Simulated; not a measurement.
A starting guess for CaO:

```
CELL_PARAMETERS angstrom
      0.00000     2.59382     2.59382
      2.59382     0.00000     2.59382
      2.59382     2.59382     0.00000
ATOMIC_POSITIONS crystal
  Ca 0.00000 0.00000 0.00000
  O  0.25000 0.25000 0.25000
```

Q: What pressure does DFT-r²SCAN with PAW potentials find here?

A: 1.2 GPa.

Q: Cell and atoms are relaxed under the start's symmetry. What changes?

A: The volume grows by 1.5 % and the energy changes by -1 meV/atom; space group F-43m. Structure at the end of this first relaxation, on an 8×8×8 k-mesh:
```
CELL_PARAMETERS angstrom
      0.00000     2.60643     2.60643
      2.60643     0.00000     2.60643
      2.60643     2.60643     0.00000
ATOMIC_POSITIONS crystal
  Ca 0.00000 0.00000 0.00000
  O  0.25000 0.25000 0.25000
```

The start of the workflow was typed in or built on a structure type; neither database checked (COD, Materials Project) lists it. It is not the phase usual at ambient conditions (space group No. 225). The cell was relaxed with r²SCAN under the symmetry of its start; whether a distortion lowers the energy is not shown.

Potentials: the later of the program's two PAW sets.
